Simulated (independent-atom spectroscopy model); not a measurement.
## Ion backscattering of MgO

Material: MgO, density 3.58 g/cm³ (nominal value). Simulated ion backscattering from a thin film (Rutherford cross sections with L'Ecuyer screening, mean atomic weights, no energy loss or resonances); ideal resolution, and atoms about as light as the ion give no peak.

Input settings:

```yaml
task: "rbs"
elements: ["Mg", "O"]
counts: [1, 1]
density: 3.58   # g/cm^3
ion: "Li"
ion_energy: 2.0   # MeV
scattering_angle: 165   # deg
```

Conditions: 2 MeV ⁷Li ions, scattering angle 165°.

```tsv
energy (keV)	assignment	relative intensity	kinematic factor	cross section (b/sr)
314	O	34.8	0.1570	0.127
622	Mg	100.0	0.3108	0.366
```

**Question.** How do the shares of the listed intensity compare with the atomic fractions?

**Answer.** Mg: 74.2 % of the intensity, 50.0 % of the atoms; O: 25.8 % of the intensity, 50.0 % of the atoms. The Rutherford cross section grows roughly as Z².
